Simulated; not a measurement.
The relaxed structure here is a generated cell of Si2W: the first start was made by placing the elements on the sites of a structure type, and the end was not matched to a known phase here, so it may be hypothetical. Known forms of Si2W include space group No. 139.

A relaxed structure of Si2W. Space group P4₂/mnm (No. 136). The numbers are results of PBE (plane waves to 420 eV, PAW, scalar-relativistic), not measurements.

```xyz
6
Lattice="6.5485 0.0000 0.0000 0.0000 6.5485 0.0000 0.0000 0.0000 2.7296" Properties=species:S:1:pos:R:3 pbc="T T T"
W      3.2743     3.2743     1.3648
W      0.0000     0.0000     0.0000
Si     5.0470     5.0470     1.3648
Si     1.7727     4.7758     0.0000
Si     4.7758     1.7727     0.0000
Si     1.5015     1.5015     1.3648
```

| Quantity | Value |
|---|---|
| Volume per atom | 19.51 Å³ |
| Band gap | zero (metallic) |
| Density of states at the Fermi level | about 0.70 states/eV/atom (0.05 eV Fermi–Dirac broadening, 7×7×17 k-mesh) |
| Shortest distances | Si–W 2.51 Å; W–W 2.73 Å; Si–Si 2.73 Å |
| k-mesh | 7×7×17 |

Band energies at high-symmetry points (eV from the Fermi level; labels of this space group; no spin-orbit coupling), from −5 eV up to 2.2 eV:

```tsv
point	energies
Γ	-4.03 -2.79 -2.79 -2.56 -2.53 -1.38 1.55 1.55 1.92 1.92
X	-4.99 -4.99 -3.54 -3.54 -2.86 -2.86 -1.98 -1.98 1.48 1.48 1.57 1.57 1.89 1.89
M	-4.90 -4.90 -3.07 -3.07 -2.56 -2.56 -1.74 -1.74 -0.62 -0.62 1.54 1.54
Z	-4.23 -4.23 -3.94 -3.94 -1.76 -1.76 -1.55 -1.55 -1.13 -1.13 -1.06 -1.06
R	-3.36 -3.36 -2.92 -2.92 -2.25 -2.25 -0.59 -0.59 0.31 0.31 1.91 1.91
A	-4.78 -4.78 -4.49 -4.49 -1.65 -1.65 -1.46 -1.46 -0.86 -0.86 -0.47 -0.47
```

No spin polarisation in the result.

The run could not lose the symmetry of its start: the end is stationary, and may be a saddle point rather than a minimum.
